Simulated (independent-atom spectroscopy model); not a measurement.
X-ray reflectivity of Ta / AlAs / ZnSe / Si

Simulated: specular X-ray reflectivity by Parratt recursion with Névot-Croce roughness and Henke factors; no beam divergence or background; θ is the grazing angle of incidence, not 2θ. Photon energy 8047.8 eV; layers from the top.

```
layer  density (g/cm³)  thickness (nm)  roughness of its top (nm)
   Ta            15.33            10.5                       0.39
 AlAs             3.45            4.36                       0.26
 ZnSe             4.69            9.74                       0.39
   Si             2.33       substrate                       0.66
```

```
θ (°)  log₁₀ R
 0.09    -0.01
 0.13    -0.02
 0.17    -0.03
 0.21    -0.03
 0.25    -0.04
 0.29    -0.05
 0.33    -0.07
 0.37    -0.10
 0.41    -0.13
 0.45    -0.18
 0.49    -0.28
 0.53    -0.47
 0.57    -0.80
 0.61    -1.39
 0.65    -2.36
 0.69    -1.66
 0.73    -1.41
 0.77    -1.43
 0.81    -1.58
 0.85    -1.78
 0.89    -2.05
 0.93    -2.54
 0.97    -3.44
 1.01    -2.84
 1.05    -2.47
 1.09    -2.36
 1.13    -2.35
 1.17    -2.36
 1.21    -2.44
 1.25    -2.64
 1.29    -3.05
 1.33    -3.89
 1.37    -4.17
 1.41    -3.45
 1.45    -3.14
 1.49    -2.96
 1.53    -2.88
 1.57    -2.92
 1.61    -3.08
 1.65    -3.38
 1.69    -3.89
 1.73    -4.83
 1.77    -4.76
 1.81    -4.02
 1.85    -3.67
 1.89    -3.51
 1.93    -3.48
 1.97    -3.55
 2.01    -3.70
 2.05    -3.91
```

The reflectivity stays below one half from 0.53° on. Away from its ends the grid shows 4 minima deeper than 0.02 in log₁₀ R, and log₁₀ R is -3.9 at 2.05°.
